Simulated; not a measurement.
Simulated powder pattern, neutron, λ = 1.5401 Å (kinematic, ideal powder, no thermal factors, coherent scattering alone; the 30 strongest lines at most, above 1 %, up to 2θ = 90°):

```
2θ (°)  I/Imax (%)
------  ----------
42.98           92
62.40          100
78.76           49
```

The pattern belongs to a structure relaxed with plane-wave PAW r²SCAN.

### Question
Which of these materials gives this?
A. SiO2, P3_221 (Si on 3a, O on 6c)
B. GaAs, rock salt
C. AlN, rock salt
D. MgO, rock salt

### Answer
D, MgO, rock salt

### Question
Give the lattice parameters.

### Answer
a = 4.204 Å.

Space group Fm-3m (rock salt). The r²SCAN relaxation kept the symmetry of its start. The volume moved by -33 % from the start of the relaxation.

Potentials: the later of the program's two PAW sets.
